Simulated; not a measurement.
SiRu in space group P2_13 (No. 198; Si on 4a, Ru on 4a) at seven volumes, plane-wave PAW PBEsol, shape and atoms relaxed at each. One row is withheld.

```
V (Å³/atom)  P (GPa)
-----------  -------
11.734         27.73
12.121         16.81
12.508             ?
12.895          0.00
13.282         -6.26
13.669        -11.47
14.055        -15.75
```

Question: Fit the shown pressures and predict the withheld one.

Answer: Third-order Birch–Murnaghan: P = (3/2)B₀(x^(7/2) − x^(5/2))[1 + (3/4)(B′ − 4)(x − 1)] with x = (V₀/V)^(2/3). Least squares on the six rows gives V₀ = 12.897 Å³/atom, B₀ = 229.5 GPa, B′ = 5.22. At V = 12.508, x = 1.0206 and P = 7.61 GPa. The run itself gave 7.61 GPa.

The PBEsol relaxation kept the symmetry of its start. No spin polarisation was allowed.

Potentials: the earlier of the program's two PAW sets. The files were generated under PBE; for other functionals the program regenerates the frozen cores, and for LDA and PBEsol the local potential too.
